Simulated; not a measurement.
Input and command of a plane-wave DFT calculation:

```yaml
crystal:
  lattice:
    - [0.0, -3.0801807005, 4.910515163]
    - [0.0, -6.160361401, -4.910515163]
    - [8.0025442046, 4.6202710508, 0.0]
  atoms:
    - { symbol: In, position: [0.0, 1.0, 1.0] }
    - { symbol: In, position: [0.3333333333, 0.3333333333, 0.6666666667] }
    - { symbol: In, position: [0.6666666667, -0.0833333333, 0.3333333333] }
    - { symbol: In, position: [0.0, 0.5, 0.0] }
    - { symbol: In, position: [0.3333333333, 0.8333333333, 0.6666666667] }
    - { symbol: F, position: [0.7422925702, 0.9922925702, 0.1211462851] }
    - { symbol: F, position: [0.0756259035, 0.3256259035, 0.7878129518] }
    - { symbol: F, position: [0.4089592369, 0.6589592369, 0.4544796184] }
    - { symbol: F, position: [0.0455203816, 0.2955203816, 0.4544796184] }
    - { symbol: F, position: [0.3788537149, 0.6288537149, 0.1211462851] }
    - { symbol: F, position: [0.7121870482, 0.9621870482, 0.7878129518] }
    - { symbol: F, position: [0.7121870482, 0.9621870482, 0.4243740965] }
    - { symbol: F, position: [0.0455203816, 0.2955203816, 0.0910407631] }
    - { symbol: F, position: [0.3788537149, 0.6288537149, 0.7577074298] }
    - { symbol: F, position: [0.5910407631, 0.3410407631, 0.5455203816] }
    - { symbol: F, position: [0.9243740965, 0.6743740965, 0.2121870482] }
    - { symbol: F, position: [0.2577074298, 0.0077074298, 0.8788537149] }
    - { symbol: F, position: [0.2878129518, 0.0378129518, 0.2121870482] }
    - { symbol: F, position: [0.6211462851, 0.3711462851, 0.8788537149] }
    - { symbol: F, position: [0.9544796184, 0.7044796184, 0.5455203816] }
    - { symbol: F, position: [0.6211462851, 0.3711462851, 0.2422925702] }
    - { symbol: F, position: [0.9544796184, 0.7044796184, 0.9089592369] }
    - { symbol: F, position: [0.2878129518, 0.0378129518, 0.5756259035] }
total_charge: -3
basis:
  ecutwfc: 420
kpoints:
  mp_grid: { grid: [4, 4, 4] }
hamiltonian:
  xc: pbe
  dispersion: d3bj
scf:
  occupations: { method: gaussian, width: 0.05 }
output:
  forces: true
  stress: true
  eigenvalues: true
  write_density: true
  write_potential: true
  elf: true
  volumetric_format: npy
relax:
  adjacent_minimum: "off"
  f_tol: 0.02
  max_steps: 60
  escape_saddle: false
```

```bash
dft run input.yaml --threads 4 --pin off --max-ram 9216MiB --backend cpu --events-out ev --progress --plain --runs-dir out
```

Processor: Arm Neoverse V1, 4 threads, on a host shared with other jobs.

Problem. How long does it run, and how much memory does it take?

Solution. About 12 min on 4 threads of Arm Neoverse V1, on a shared host, peak memory 1.6 GiB. It solves 120 bands at 24 k points (the mesh reduced by the symmetry that the task leaves, which can be less than the crystal's) with about 7089 plane waves, in 100 SCF iterations over 11 ionic steps.
